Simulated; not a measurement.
# CuAuS2, settings compared

Run with:

```bash
dft run input.yaml --threads 1 --pin off --max-ram 2560MiB --backend cpu --events-out ev --progress --plain --runs-dir out
```

The input file (plane waves):

```yaml
crystal:
  lattice:
    - [0.0, 5.53459312, 0.0]
    - [5.53459312, 0.0, 0.0]
    - [2.76729607, 2.76729607, -4.94383792]
  atoms:
    - { symbol: Au, position: [0.0, 0.0, 0.0] }
    - { symbol: Au, position: [0.75, 0.25, 0.5] }
    - { symbol: Cu, position: [0.5, 0.5, 0.0] }
    - { symbol: Cu, position: [0.25, 0.75, 0.5] }
    - { symbol: S, position: [0.375, 0.405, 0.75] }
    - { symbol: S, position: [0.595, 0.125, 0.25] }
    - { symbol: S, position: [0.875, 0.845, 0.75] }
    - { symbol: S, position: [0.155, 0.625, 0.25] }
kpoints:
  mp_grid: { grid: [4, 4, 4], shift: [0, 0, 0] }
magnetization:
  spin_polarized: true
scf:
  occupations: { method: cold, width: 0.0216 }
hamiltonian:
  pseudopotentials: { kind: paw }
  xc: r2scan
  hubbard:
    projectors: all-electron-ortho-atomic
    sites: [{ species: Cu, l: d, u_eff: 5.58 }]
basis:
  ecutwfc: 500
output:
  forces: true
  stress: true
  eigenvalues: true
relax:
  max_steps: 40
  cell: {}
```

Origin of the cell: a known structure type with other elements, at an estimated volume, so it need not be a known compound.

Output of this run (shortened):

```
Warning: crystal.lattice misses the space group found at crystal.symmetry.tolerance 1.0e-5 in a digit that the deck types, which is why this is a warning: making the lattice exact moves one o […]
Au: projections on atomic orbitals take those of the free atom [Kr 4d10 4f14] 5s2 5p6 5d10 6s1, of charge +0.00 (hamiltonian.pseudopotentials.projection_atoms); the dataset's partial waves le […]
Cu: projections on atomic orbitals take those of the free atom [Ne] 3s2 3p6 3d10 4s1, of charge +0.00 (hamiltonian.pseudopotentials.projection_atoms); the dataset's partial waves leave at mos […]
S: projections on atomic orbitals take those of the free atom [Ne] 3s2 3p4, of charge +0.00 (hamiltonian.pseudopotentials.projection_atoms); the dataset's partial waves leave at most 1.6e-7 o […]
Pseudopotentials: kind: paw
Pseudopotential: Au, paw, valence charge 19, recommended cutoff 500 eV (meta_gga), Au.paw
Pseudopotential: Cu, paw, valence charge 19, recommended cutoff 500 eV (meta_gga), Cu.paw
Pseudopotential: S, paw, valence charge 6, recommended cutoff 500 eV (meta_gga), S.paw
Functional definition: r2SCAN
  exchange = r2scan_x(k0 = k0, k1 = k1, a1 = a1)
  correlation = r2scan_c
[… 15 lines left out …]
Initial density: superposition of atomic densities (chi_scale 0.1, normalization cell, long waves kept (reshape's long-wave potential 0.02 eV rms))
Functional: x = r2scan, c = r2scan; τ floored in thin density (d = 2e-4 eV/Å³)
SCF iter   1: F=—  HF=-43221.168175 eV  Δρ=6.86e-2  dr2=5.60e1  dr2_τ=4.09e-1  dr2_m=0.00e0  M=0.000 μB ∫|m|=0.000 μB
SCF iter   2: F=—  HF=-43212.351820 eV  S|Δr|=    0.00e0  Δρ=2.03e-2  dr2=6.89e0  dr2_τ=1.60e-1  dr2_m=0.00e0  M=0.000 μB ∫|m|=0.000 μB  defer=58
SCF iter   3: F=—  HF=-43211.323406 eV  S|Δr|=    0.00e0  Δρ=1.02e-2  dr2=1.35e0  dr2_τ=3.33e-3  dr2_m=0.00e0  M=0.000 μB ∫|m|=0.000 μB  defer=65
SCF iter   4: F=—  HF=-43209.569504 eV  S|Δr|=    9.10e1  Δρ=3.03e-2  dr2=3.32e-1  dr2_τ=6.58e-2  dr2_m=9.55e-1  M=4.000 μB ∫|m|=4.002 μB  defer=65
SCF iter   5: F=—  HF=-43210.879592 eV  Δρ=1.94e-2  dr2=3.04e-1  dr2_τ=1.97e-2  dr2_m=2.83e-1  M=1.684 μB ∫|m|=1.741 μB  defer=110
[… 7 lines left out …]
SCF iter  13: F=—  HF=-43211.293325 eV  S|Δr|=    0.00e0  Δρ=1.98e-4  dr2=1.58e-4  dr2_τ=2.96e-7  dr2_m=0.00e0  M=0.000 μB ∫|m|=0.000 μB  defer=56  recentre
SCF iter  14: F=—  HF=-43211.293293 eV  S|Δr|=    0.00e0  Δρ=2.35e-5  dr2=3.73e-6  dr2_τ=1.26e-8  dr2_m=0.00e0  M=0.000 μB ∫|m|=0.000 μB  defer=56
SCF iter  15: F=—  HF=-43211.293295 eV  S|Δr|=    0.00e0  Δρ=1.71e-5  dr2=2.18e-6  dr2_τ=6.07e-9  dr2_m=0.00e0  M=0.000 μB ∫|m|=0.000 μB  defer=56
SCF iter  16: F=—  HF=-43211.293295 eV  S|Δr|=    0.00e0  Δρ=4.95e-6  dr2=1.79e-7  dr2_τ=6.54e-9  dr2_m=0.00e0  M=0.000 μB ∫|m|=0.000 μB  defer=56
SCF iter  17: F=-43211.293295 eV  HF=-43211.293295 eV  S|Δr|=    0.00e0  Δρ=1.57e-6  dr2=1.12e-8  dr2_τ=2.78e-10  dr2_m=0.00e0  M=0.000 μB ∫|m|=0.000 μB
relax step   1: F+E_penalty+E_count = -43211.293295 eV  Δ(F+E_penalty+E_count) = +0.000e0 eV  max|allowed force component| = 3.416e-1 eV/Å  Δτ_max = 0.0000 Å  P = +2.356 GPa  Ω = 151.438 Å³ […]
relax step   2: F+E_penalty+E_count = -43211.333047 eV  Δ(F+E_penalty+E_count) = -3.975e-2 eV  max|allowed force component| = 2.369e-1 eV/Å  Δτ_max = 0.0129 Å  P = +0.952 GPa  Ω = 153.904 Å³ […]
relax step   3: F+E_penalty+E_count = -43211.352142 eV  Δ(F+E_penalty+E_count) = -1.910e-2 eV  max|allowed force component| = 6.131e-2 eV/Å  Δτ_max = 0.0218 Å  P = -0.092 GPa  Ω = 156.140 Å³ […]
relax step   4: F+E_penalty+E_count = -43211.353518 eV  Δ(F+E_penalty+E_count) = -1.375e-3 eV  max|allowed force component| = 6.703e-3 eV/Å  Δτ_max = 0.0064 Å  P = -0.079 GPa  Ω = 156.285 Å³ […]
relax step   5: F+E_penalty+E_count = -43211.354098 eV  Δ(F+E_penalty+E_count) = -5.802e-4 eV  max|allowed force component| = 1.164e-2 eV/Å  Δτ_max = 0.0022 Å  P = -0.033 GPa  Ω = 156.323 Å³ […]
relax step   6: F+E_penalty+E_count = -43211.354583 eV  Δ(F+E_penalty+E_count) = -4.857e-4 eV  max|allowed force component| = 6.400e-4 eV/Å  Δτ_max = 0.0009 Å  P = -0.006 GPa  Ω = 156.377 Å³ […]
relax step   7: F+E_penalty+E_count = -43211.354604 eV  Δ(F+E_penalty+E_count) = -2.080e-5 eV  max|allowed force component| = 6.647e-4 eV/Å  Δτ_max = 0.0000 Å  P = -0.002 GPa  Ω = 156.400 Å³ […]
relax step   8: F+E_penalty+E_count = -43211.356453 eV  Δ(F+E_penalty+E_count) = -1.849e-3 eV  max|allowed force component| = 6.746e-4 eV/Å  Δτ_max = 0.0000 Å  P = +0.006 GPa  Ω = 156.400 Å³  stress off target by 1.52e-2 GPa […]
SCF 9 converged in 9 iterations: F = -43211.356453 eV  dr2 = 4.49e-11
basis re-selected at this cell: Δ(F+E_penalty+E_count) = -1.849e-3 eV, ΔP = +0.008 GPa vs the last step (what re-selecting the basis moved, of the pressure what is left beyond the Pulay corre […]
SCF converged after 9 iterations
Stability not checked: this state was not tested for a lower state beside it, because cold or Methfessel-Paxton smearing, or corrected tetrahedra, fill the levels in a way that the test cannot read (fill_not_monotonic; […]
Magnetization: 0.0000 μB (50.0000 up, 50.0000 down)
Absolute magnetization: 0.0000 μB (∫|ρ↑−ρ↓|)
Spin contamination: 0.0000 ħ² per cell (⟨S²⟩ above its minimum at these occupations)
Per-site moments (μB) at R_I (Å): [(0.0, 0.994357), (0.0, 0.994357), (0.0, 0.934350), (0.0, 0.934350), (0.0, 0.934350), (0.0, 0.934350), (0.0, 0.934350), (0.0, 0.934350)]
Free energy (F): -43211.356453 eV
Harris-Foulkes:  -43211.356453 eV  (|F-HF|=0.00e0)
Internal energy: -43211.355275 eV  (E = F + TS)
E sigma→0 (E₀):  -43211.356060 eV
Entropy (-TS):   -0.001178 eV (-0.147 meV/atom)
Fermi energy:    8.886767 eV
--- Per-component energies (eV) ---
  E_band       = -1893.227592
  E_kinetic    = 2230.205280
  E_local      = -16938.886898  (includes V_loc(G=0)·N_el)
  E_nonlocal   = 1070.497741
  E_hartree    = 7363.827516
  E_xc         = -964.708189
  E_vxc        = -1233.778553  (∫ρ·V_xc dr)
  E_hubbard    = 1.297046  (on-site DFT+U / exact-exchange correction)
  E_vhub       = -51.870525  (the Hubbard potential's part of the band-sum identity)
  E_paw        = -25268.097534  (= ΣΔE_a)
  E_vpaw       = -1774.895431  (= ΣTr[D̂ρ^β])
  E_aug_tail   = 0.001761  (compensation charges beyond the density's cutoff)
  E_vtau       = 77.844148  (kinetic-family band-sum trace: ∫τ·v_τ [+ j·A + Jᵃ·Aᵃ] dr)
  E_ewald      = -10704.098067
  E_core_change = -1.393930  (= ΣΔE_core)
  E_smearing   = -0.001178  (= −TS)
  Σ components = -43211.356453   (vs F -43211.356453, Δ=0.00e0)
--- Forces (eV/Å), atoms counted from 1 ---
  atom   1  Au     0.000000     0.000000     0.000000
  atom   2  Au     0.000000    -0.000000    -0.000000
  atom   3  Cu     0.000000     0.000000     0.000000
  atom   4  Cu     0.000000    -0.000000     0.000000
  atom   5  S     -0.000675     0.000000     0.000000
  atom   6  S     -0.000000     0.000675    -0.000000
  atom   7  S      0.000675     0.000000    -0.000000
  atom   8  S     -0.000000    -0.000675     0.000000
  max |Σ_I F_I| component: 1.13e-16 eV/Å
--- Stress (GPa, compression-positive) ---
        0.002040       0.000000       0.000000
       -0.000000       0.002040       0.000000
        0.000000       0.000000       0.015178
  P = ⅓ Tr σ = 0.0064 GPa (0.064 kbar)
Occupation matrices written to <dir>
--- Relaxed structure (7 steps of the walk, 7 accepted, 1 SCFs on fresh bases) ---
  F+E_penalty+E_count = -43211.356453 eV   max|allowed force component| = 6.746e-4 eV/Å   (the final SCF, on the basis selected at the relaxed cell)
  cell:  # Å, volume = 156.4004 Å³
    - [-6.778e-15, 5.520541, -2.735e-7]
    - [5.520541, -6.778e-15, -2.735e-7]
    - [2.760270, 2.760270, -5.131857]
  atoms:
    - { symbol: Au, position: [0.0, 0.0, 0.0] }
    - { symbol: Au, position: [0.75, 0.250000, 0.500000] }
    - { symbol: Cu, position: [0.5, 0.5, 0.0] }
    - { symbol: Cu, position: [0.250000, 0.75, 0.500000] }
    - { symbol: S, position: [0.375000, 0.397318, 0.750000] }
    - { symbol: S, position: [0.602682, 0.125000, 0.250000] }
    - { symbol: S, position: [0.875, 0.852682, 0.750000] }
    - { symbol: S, position: [0.147318, 0.625, 0.25] }
```

The same input was run again with these changes:

1. `kpoints.mp_grid.shift` [0, 0, 0] → [0.5, 0.5, 0.5]
2. `scf.lower_state_search` default → light; `scf.mixing.preconditioner` default → kerker
3. `accuracy` default → medium
4. `relax.f_tol` default → 1.0e-09; `relax.max_steps` 40 → 30; `scf.max_iter` default → 100

```csv
run,end,SCF iterations,volume (Å³/atom),max force component (eV/Å),moment (μB),ΔE(σ→0) (meV/atom)
base,converged,77,19.55,0.001,0.00,0
1,converged,85,19.61,0.007,0.00,-5.89
2,converged,77,19.55,0.001,0.00,0.00
3,converged,77,19.55,0.001,0.00,0.00
4,relaxation steps ran out,125,–,–,–,–
```

Energies are compared only where functional, datasets, charge and starting cell are the same.

Caveats of the base run: no moments, though an odd count or open d shells may carry them; no spin-orbit coupling, though heavy elements are present; spin is on but no moment was typed; the k mesh is coarse if the cell is a metal; the relaxation held the start's symmetry, so the end may be a saddle point.

Run 1: the k mesh keeps only part of the crystal's symmetry.

The base run ran for 2.3 min on 1 thread of Intel(R) Xeon(R) 6975P-C (Granite Rapids), on a shared host, peak memory 1.1 GiB, from the program's own first density.
